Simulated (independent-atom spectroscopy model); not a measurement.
X-ray reflectivity of Be / In / Pt / SrTiO₃

Calculated: specular X-ray reflectivity by Parratt recursion with Névot-Croce roughness and Henke factors; no beam divergence or background; θ is the grazing angle of incidence, not 2θ. Photon energy 8047.8 eV; layers from the top.

```tsv
layer	density (g/cm³)	thickness (nm)	roughness of its top (nm)
Be	1.6	4.42	0.98
In	7.27	1.92	0.52
Pt	19.06	51.6	0.14
SrTiO₃	5.12	substrate	0.16
```

(θ (°), log₁₀ R): (0.070, -0.01), (0.090, -0.01), (0.110, -0.01), (0.130, -0.01), (0.150, -0.02), (0.170, -0.02), (0.190, -0.02), (0.210, -0.03), (0.230, -0.03), (0.250, -0.04), (0.270, -0.04), (0.290, -0.05), (0.310, -0.06), (0.330, -0.06), (0.350, -0.07), (0.370, -0.08), (0.390, -0.10), (0.410, -0.11), (0.430, -0.13), (0.450, -0.15), (0.470, -0.17), (0.490, -0.21), (0.510, -0.25), (0.530, -0.33), (0.550, -0.46), (0.570, -0.65), (0.590, -0.83), (0.610, -1.01), (0.630, -1.13), (0.650, -1.29), (0.670, -1.33), (0.690, -1.54), (0.710, -1.56), (0.730, -1.63), (0.750, -1.89), (0.770, -1.79), (0.790, -1.90), (0.810, -2.22), (0.830, -2.04), (0.850, -2.10), (0.870, -2.55), (0.890, -2.38), (0.910, -2.26), (0.930, -2.69), (0.950, -2.90), (0.970, -2.49), (0.990, -2.64), (1.010, -3.43), (1.030, -2.95), (1.050, -2.68), (1.070, -3.03), (1.090, -3.98), (1.110, -3.00), (1.130, -2.85), (1.150, -3.32), (1.170, -4.02), (1.190, -3.05), (1.210, -2.95), (1.230, -3.51), (1.250, -3.91)

The reflectivity stays below one half from 0.53° on. Away from its ends the grid shows 7 minima deeper than 0.02 in log₁₀ R, and log₁₀ R is -3.9 at 1.25°. Above the critical angle this step would barely resolve the fastest fringes.
